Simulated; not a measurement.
## Is this BaH stable against decomposition?

Method: DFT PBE, scalar-relativistic, plane waves, PAW. Settings: cutoff 420 eV, Γ-centred meshes spaced at most about 0.3 Å⁻¹, and about 0.25 Å⁻¹ or finer for metals (2π included), Gaussian smearing. No spin polarisation.

Energies over the elements count from the elements' standard structures at the same level (H₂ as a molecule), with no fitted energy shifts.

These are static total energies at zero pressure. With hydrogen, zero-point motion can shift formation energies by some tens of meV/atom.

The competitors are the elements and 1 reference phase of this chemical system (from databases or known types: BaH2), relaxed at the same level; other known phases may be missing.

The candidate was reached from: YCu type (Pm-3m).

```
CELL_PARAMETERS angstrom
3.56925 0.00000 0.00000
0.00000 3.56925 0.00000
0.00000 0.00000 3.56925
ATOMIC_POSITIONS crystal
Ba 0.00000 0.00000 0.00000
H 0.50000 0.50000 0.50000
```

Problem. Where does it stand against these competitors?

Solution. Not stable. Its formation energy is 0.074 eV/atom. The lowest competing mixture at this composition is this:

```tsv
phase	space group	source	share of atoms	ΔE_f (eV/atom)
Ba	-	element	0.2500	-0.0014
BaH2	Pnma (No. 62)	Materials Project	0.7500	-0.511
```

The lowest database cell of Ba (-0.0014) lies slightly below the reference, hence the non-zero entry.

The mixture lies at -0.384 eV/atom, and the candidate lies 0.46 eV/atom above it. The candidate matches no cell in the subsets of the Crystallography Open Database and the Materials Project at hand. The margin is far too high for a likely synthesis. It has the caesium chloride type.
